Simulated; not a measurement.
AsP: what symmetry allows forces and stress to be

```
P As
1.0
     1.96181    1.13265    3.34184
    -1.96181    1.13265    3.34184
     0.00000   -2.26531    3.34184
P As
1 1
Direct
  0.75749 0.75749 0.75749
  0.24251 0.24251 0.24251
```

Level of theory: DFT PBE, scalar-relativistic, plane waves, PAW.

Settings: cutoff 420 eV, Γ-centred mesh 15×15×15 on the computed 2-atom cell, Gaussian smearing of 0.10 eV; no spin polarisation.

This distorted cell has space group R3m, with 6 operations.

Task: Without a calculation: in which directions can each atom feel a force?

Result: A force must be left unchanged by every operation that keeps its atom in place, so it lies in the space that those operations leave fixed. Atoms that the group maps onto each other feel forces of one size.
```tsv
atom	site symmetry	operations at the site	equivalent to atom	allowed force (Cartesian)
P1	3m	6	1	along (0.00, 0.00, 1.00)
As2	3m	6	2	along (0.00, 0.00, 1.00)
```

That leaves 2 independent force components of 6, tied by 1 condition that the forces sum to zero, so 1 remains. A relaxation in this cell that keeps the symmetry moves the atoms in these directions alone.

Task: And the stress tensor?

Result: It must be invariant under the point group, which leaves 2 independent components: yz, xz, xy vanish; xx = yy.

Task: Do the computed values obey this?

Result: Yes. Forces (eV/Å):
```
P1   0.000  0.000  1.235
As2  0.000  0.000 -1.235
```

Stress (GPa, compression positive, xx yy zz yz xz xy): -11.51 -11.51 -12.70 0.00 0.00 0.00. The program imposes the same operations on density, forces and stress, so this confirms the analysis and is no independent test of the calculation.

The cell holds layers, chains or molecules, and where no dispersion correction was added their binding is poorly described.

The PBE single point behind this (2 atoms in its input) took 21 s on one thread (processor not recorded). The program was a development build.
